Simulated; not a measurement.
BAs in P6₄22

```cif
data_As3B3
_chemical_formula_sum 'B3 As3'
_space_group_name_H-M_alt 'P6422'
_space_group_IT_number 181
_space_group_name_Hall 'P 64 2 (0 0 2)'
_cell_length_a 3.45873
_cell_length_b 3.45873
_cell_length_c 7.48156
_cell_angle_alpha 90.000
_cell_angle_beta 90.000
_cell_angle_gamma 120.000
loop_
_atom_site_label
_atom_site_type_symbol
_atom_site_symmetry_multiplicity
_atom_site_Wyckoff_symbol
_atom_site_fract_x
_atom_site_fract_y
_atom_site_fract_z
_atom_site_occupancy
B1 B 3 c 0.50000 0.00000 0.00000 1
As1 As 3 d 0.50000 0.00000 0.50000 1
```

Problem. What layers does a cut along (001) meet, and what is the surface unit cell?

Solution. Surface mesh 3.459 Å × 3.459 Å, angle 120.0°, area 10.36 Å². The stacking repeats (up to a lateral shift) every 7.482 Å. Layers (atoms within 0.1 Å grouped), per mesh:

```json
[
 {"layer": "1", "height (Å)": "0.00", "atoms": "B", "gap to next (Å)": "1.25"},
 {"layer": "2", "height (Å)": "1.25", "atoms": "As", "gap to next (Å)": "1.25"},
 {"layer": "3", "height (Å)": "2.49", "atoms": "B", "gap to next (Å)": "1.25"},
 {"layer": "4", "height (Å)": "3.74", "atoms": "As", "gap to next (Å)": "1.25"},
 {"layer": "5", "height (Å)": "4.99", "atoms": "B", "gap to next (Å)": "1.25"},
 {"layer": "6", "height (Å)": "6.23", "atoms": "As", "gap to next (Å)": "1.25"}
]
```

Cell and atoms are relaxed ones (PBE, not spin-polarised, no dispersion term). This is a model phase: the elements were set into a structure type, and it need not exist. Worked out with spglib and pymatgen to 0.01 Å.
